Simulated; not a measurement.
CaSnS$_{3}$:
```
CaSnS3
1.0
    3.32792     1.92138     6.13582
   -3.32792     1.92138     6.13582
    0.00000    -3.84275     6.13582
Ca Sn S
2 2 6
Cartesian
  0.00000   0.00000   6.59250
  0.00000   0.00000  11.81498
  0.00000   0.00000   2.89198
  0.00000   0.00000  15.51549
 -1.15202  -2.21210  10.67078
  1.15202   2.21210   7.73669
  2.49175   0.10837  10.67078
 -2.49175  -0.10837   7.73669
 -1.33973   2.10373  10.67078
  1.33973  -2.10373   7.73669
```

Relaxed with PBEsol. Special points in fractions of this cell's reciprocal vectors: Γ (0.000, 0.000, 0.000); T (0.500, 0.500, 0.500); H2 (0.768, 0.232, 0.500); H0 (0.500, -0.232, 0.232); L (0.500, 0.000, 0.000); S0 (0.366, -0.366, 0.000); S2 (0.634, 0.000, 0.366); F (0.500, 0.000, 0.500).

Problem. List the band energies nearest the valence-band maximum at these points for PBEsol with spin–orbit coupling in a plane-wave PAW code.

Solution. In eV from the valence-band maximum; about four levels below and three above (degenerate sets whole), none deeper than 8.9 eV; points with the same levels are listed once.

```
k                     below                above
--  -----------------------  -------------------
Γ   -0.21 -0.21 -0.16 -0.16  1.74 1.74 2.52 2.52
T   -0.09 -0.09 -0.03 -0.03  1.72 1.72 2.57 2.57
H2  -0.35 -0.35 -0.20 -0.20  1.89 1.89 2.14 2.14
L   -0.31 -0.31 -0.14 -0.14  1.98 1.98 2.33 2.33
S0  -0.27 -0.27 -0.24 -0.24  1.87 1.87 2.16 2.16
F   -0.35 -0.35 -0.25 -0.25  2.00 2.00 2.12 2.12
```

Space group R-3. The workflow started from a Materials Project entry (that database holds measured and hypothetical structures alike); the Crystallography Open Database copy checked does not list it. Its standing as an ambient phase is unchecked. Symmetry was held in the PBEsol relaxation; of distortions, only those at the zone centre were tested.

Potentials: the later of the program's two PAW sets.
